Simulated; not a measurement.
A decomposition energy, worked out: Li2YAl3

All numbers below come from DFT PBE, scalar-relativistic, plane waves, PAW. Settings: cutoff 420 eV, Γ-centred meshes spaced at most about 0.3 Å⁻¹, and about 0.25 Å⁻¹ or finer for metals (2π included), Gaussian smearing. No spin polarisation.

Energies over the elements count from the elements' standard structures at the same level, with no fitted energy shifts.

These are static total energies at zero pressure.

A trial structure of Li2YAl3 (reached from: random cell; relaxed: space group P6/mmm (No. 191), a = 5.113 Å, c = 5.758 Å) has a formation energy of 0.110 eV/atom. At its composition the lowest mixture among the elements and 11 reference phases computed alike (others may be missing) consists of these:

```csv
phase,source,ΔE_f (eV/atom)
Li2Al (Cmcm),Materials Project,-0.169
YAl2 (Fd-3m),Materials Project,-0.535
```

Question: Write the balanced decomposition and find its energy per atom, per formula unit and per mole of formula units.

Answer: Balancing Li, Y and Al gives Li2YAl3 → Li2Al + YAl2. The left side holds 6 atoms, and the products take 3/6 (Li2Al) and 3/6 (YAl2) of them. The mixture therefore lies at 3/6 × (-0.169) + 3/6 × (-0.535) = -0.352 eV/atom. The reaction energy is -0.352 − (0.110) = -0.462 eV/atom. Times 6 atoms that is -2.772 eV per Li2YAl3, and times 96.485 it is -267 kJ per mole of Li2YAl3. Decomposition is downhill, so the trial structure is unstable against this mixture.
